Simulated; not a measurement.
Crystals of one structure type (rock salt) and one family of elements, relaxed and computed with DFT-PBE with PAW potentials; HSE06 gaps on those cells.

```tsv
crystal	gap (eV)	HSE06 gap (eV)
RbI	3.78	?
NaBr	4.07	5.27
LiI	4.24	5.27
CsCl	4.84	6.08
RbF	5.51	7.41
```

Q: Fit a straight line to E_g(HSE06) against E_g and predict the withheld value.

A: Least squares on the 4 shown rows: E_g(HSE06) = 1.524 × E_g + (-1.102), with a scatter of 0.15. For RbI this gives 4.66. The run itself gave 4.76, within the scatter.

Not the usual ambient phase: CsCl, rock salt. All cells were relaxed under the symmetry of their starts (and spin orders); stability against distortions was not tested throughout. Spin–orbit coupling is left out wherever it is not named.

Potentials: the later of the program's two PAW sets.
